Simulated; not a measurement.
GaRu₃C (anti-perovskite, Pm-3m) at seven volumes, DFT-PBEsol with PAW potentials, scaled uniformly. One row is withheld.

```json
[
 {"V (Å³/atom)": "11.455", "P (GPa)": "32.30"},
 {"V (Å³/atom)": "11.833", "P (GPa)": "19.67"},
 {"V (Å³/atom)": "12.210", "P (GPa)": "9.00"},
 {"V (Å³/atom)": "12.588", "P (GPa)": "0.00"},
 {"V (Å³/atom)": "12.966", "P (GPa)": "-7.60"},
 {"V (Å³/atom)": "13.343", "P (GPa)": "?"},
 {"V (Å³/atom)": "13.721", "P (GPa)": "-19.39"}
]
```

Task: Fit the shown pressures and predict the withheld one.

Result: Third-order Birch–Murnaghan: P = (3/2)B₀(x^(7/2) − x^(5/2))[1 + (3/4)(B′ − 4)(x − 1)] with x = (V₀/V)^(2/3). Least squares on the six rows gives V₀ = 12.588 Å³/atom, B₀ = 274.9 GPa, B′ = 4.65. At V = 13.343, x = 0.9619 and P = -13.99 GPa. The run itself gave -14.00 GPa.

The start of the workflow was typed in or built on a structure type; neither database checked (COD, Materials Project) lists it. Its standing as an ambient phase is unchecked. The PBEsol relaxation kept the symmetry of its start; phonons show weakly imaginary modes. The run is not spin-polarised.

Potentials: the earlier of the program's two PAW sets. The files were generated under PBE; for other functionals the program regenerates the frozen cores, and for LDA and PBEsol the local potential too.
